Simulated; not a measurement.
Ti$_{2}$CF$_{2}$:
```yaml
crystal:
  lattice:
    - [3.05501, 0.00000, 0.00000]
    - [-1.52751, 2.64572, 0.00000]
    - [0.00000, 0.00000, 36.00000]
  atoms:
    - { symbol: F, position: [0.33333, 0.66667, 0.43364] }
    - { symbol: Ti, position: [0.66667, 0.33333, 0.46843] }
    - { symbol: C, position: [0.00000, 0.00000, 0.50000] }
    - { symbol: Ti, position: [0.33333, 0.66667, 0.53157] }
    - { symbol: F, position: [0.66667, 0.33333, 0.56636] }
```
Free-standing layer in the xy plane with vacuum along z and no interaction between images.

Relaxed with PBE.

Task: All from PBE in a plane-wave PAW code, unless another level is named. Give the highest zone-centre frequency.

Result: 675 cm^-1.

Task: And the dynamical stability at Γ?

Result: no clearly imaginary mode.

Space group P-3m1 (M2XT2 MXene (fcc sites)-type). The layer was typed in or built on a layer type; whether it exists free-standing was not checked. The cell was relaxed with PBE under the symmetry of its start. The run is not spin-polarised. As this level gives no gap, phonon frequencies hold no LO–TO term and depend on the k-mesh and smearing (Fermi–Dirac, 0.1 eV here).

Potentials: the later of the program's two PAW sets.
